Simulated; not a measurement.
A starting guess for SiGe:

```xyz
4
Lattice="4.0109 0.0000 0.0000 -2.0055 3.4736 0.0000 0.0000 0.0000 6.5690" Properties=species:S:1:pos:R:3 pbc="T T T"
Ge     2.0055     1.1579     0.0000
Ge     0.0000     2.3157     3.2845
Si     2.0055     1.1579     4.1069
Si     0.0000     2.3157     0.8224
```

Question: What pressure and largest force component does DFT-r²SCAN with PAW potentials find here?

Answer: -5.1 GPa and 0.03 eV/Å.

Question: Cell and atoms are relaxed under the start's symmetry. What changes?

Answer: The volume shrinks by 6.9 % and the energy changes by -28 meV/atom; space group P6_3mc. Structure at the end of this first relaxation, on a coarse k-mesh:
```xyz
4
Lattice="3.9050 0.0000 0.0000 -1.9525 3.3818 0.0000 0.0000 0.0000 6.4522" Properties=species:S:1:pos:R:3 pbc="T T T"
Ge     1.9525     1.1273    -0.0022
Ge     0.0000     2.2546     3.2239
Si     1.9525     1.1273     4.0361
Si     0.0000     2.2546     0.8100
```

The cell is a constructed one: a structure type filled with these elements; the Crystallography Open Database copy checked does not list it. Whether it is the stable phase at ambient conditions was not checked. The r²SCAN relaxation kept the symmetry of its start; its stability against distortions is not shown here.

Potentials: the later of the program's two PAW sets.
